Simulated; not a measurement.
One crystal and one scan (scan of one atom of the cell) at two levels, PBEsol (plane waves to 420 eV, PAW, scalar-relativistic) and PBE (plane waves to 420 eV, PAW, scalar-relativistic), each from its own relaxed cell and on its own mesh. The cell shown is that of PBEsol.

Relaxed TiSi2 (C54 type, space group Fddd):

```xyz
6
Lattice="0.0000 4.0901 4.2497 2.3801 0.0000 4.2497 2.3801 4.0901 0.0000" Properties=species:S:1:pos:R:3 pbc="T T T"
Si     2.3801     5.4294     4.2497
Si     2.3801     2.7508     4.2497
Si     3.5701     4.7959     6.3745
Si     3.5701     7.4745     6.3745
Ti     0.0000     0.0000     0.0000
Ti     1.1900     2.0451     2.1248
```

Scan: atom 6 (Ti, nearest neighbour Si at 2.536 Å; its periodic images, 4.7 Å or more away, move with it) is displaced along Cartesian x, direction (1.000, 0.000, 0.000) in Cartesian axes, by s. The other atoms stay.

E stands for the smeared free energy. The PAW data are the program's earlier set. TiSi2 is run without spin polarisation. TiSi2 was relaxed with its symmetry unable to fall. With partly filled bands, energies and forces of such displacements shift with the k mesh and the smearing. Percentages come from the unrounded values.

Results of PBEsol:

- Lattice constant a (Å): 4.760
- Lattice constant b (Å): 8.180
- Lattice constant c (Å): 8.499
- Relaxed volume (Å³/atom): 13.79
- Force constant k = d²E/ds² at s = 0 (finite differences) (eV/Å²): 13.43
- Shape of the curve: a single well with its minimum at or next to zero displacement

Task: Estimate the PBE values.

Result: 
```json
[
 {"quantity": "Lattice constant a (Å)", "PBE": "4.806", "PBEsol − PBE": "-0.046 (-1.0 %)"},
 {"quantity": "Lattice constant b (Å)", "PBE": "8.265", "PBEsol − PBE": "-0.085 (-1.0 %)"},
 {"quantity": "Lattice constant c (Å)", "PBE": "8.565", "PBEsol − PBE": "-0.066 (-0.8 %)"},
 {"quantity": "Relaxed volume (Å³/atom)", "PBE": "14.18", "PBEsol − PBE": "-0.39 (-2.7 %)"},
 {"quantity": "Force constant k = d²E/ds² at s = 0 (finite differences) (eV/Å²)", "PBE": "12.57", "PBEsol − PBE": "+0.86 (+6.8 %)"}
]
```

PBEsol gives the higher value for: force constant k = d²E/ds² at s = 0. PBEsol gives the lower value for: lattice constant a; lattice constant b; lattice constant c; relaxed volume. Both give the same shape of the curve: a single well with its minimum at or next to zero displacement. Neither level is exact: the differences show how much the result hangs on the functional.

(A displaced cell: forces are minus the slopes of the energy, force constants its curvatures, and phonons follow from these.)
